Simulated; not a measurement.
# Property card for two-dimensional VSb₂Se₄

VSb2Se4:
```yaml
crystal:
  lattice:
    - [3.96300, 0.00000, 0.00000]
    - [-1.98150, 3.43206, 0.00000]
    - [0.00000, 0.00000, 46.00000]
  atoms:
    - { symbol: Se, position: [0.00000, 0.00000, 0.60686] }
    - { symbol: Sb, position: [0.66667, 0.33333, 0.42669] }
    - { symbol: Se, position: [0.66667, 0.33333, 0.53007] }
    - { symbol: Sb, position: [0.33333, 0.66667, 0.57331] }
    - { symbol: Se, position: [0.33333, 0.66667, 0.46993] }
    - { symbol: V, position: [0.00000, 0.00000, 0.50000] }
    - { symbol: Se, position: [0.00000, 0.00000, 0.39314] }
```
The run is spin-polarised; directions of the spins, atom by atom: 0 0 0 0 0 ↑ 0.
Free-standing layer in the xy plane with vacuum along z and no interaction between images.

Method: DFT-r²SCAN+D4 with PAW potentials. Lattice and atoms are relaxed at this level; other levels are named.

Structure:

```json
{
  "In-plane lattice": "a = 3.963 Å",
  "distance_between_the_outermost_nuclei": "9.83 Å"
}
```

Electronic structure:

```json
{
 "band_gap": "0.29 eV (indirect)",
 "valence_band_maximum": "off the standard path, at k = (-0.013, 0.161, 0.000)",
 "conduction_band_minimum": "at Γ",
 "Ionisation potential (Kohn–Sham)": "4.46 eV",
 "Electron affinity (Kohn–Sham)": "4.17 eV",
 "Electron effective mass, in the valley at Γ": "0.15 mₑ",
 "Hole effective mass, in the valley off the standard path, at k = (-0.013, 0.161, 0.000)": "13 along x, 0.32 along y (mₑ)"
}
```

Magnetism:

```json
{
  "magnetic_order": "ferromagnetic",
  "net_moment": "0.43 μB per atom"
}
```

Charges:

```json
{
 "bader_charges": "Se -1.00 to -0.62, Sb +1.03, V +1.19 e"
}
```

Space group P-3m1 (MnBi2Te4-type). The layer was typed in or built on a layer type; whether it exists free-standing was not checked. Symmetry was held in the r²SCAN+D4 relaxation; its stability against distortions is not shown here. The final state is ferromagnetic, the only order run, not a proven ground state. The cell computed holds one magnetic atom, so no antiferromagnetic order was within reach. Other orbital occupations within this spin state were not tried. No Hubbard U is applied. Scalar-relativistic: spin–orbit coupling is off unless named, which matters more the heavier the elements.

Potentials: the later of the program's two PAW sets.
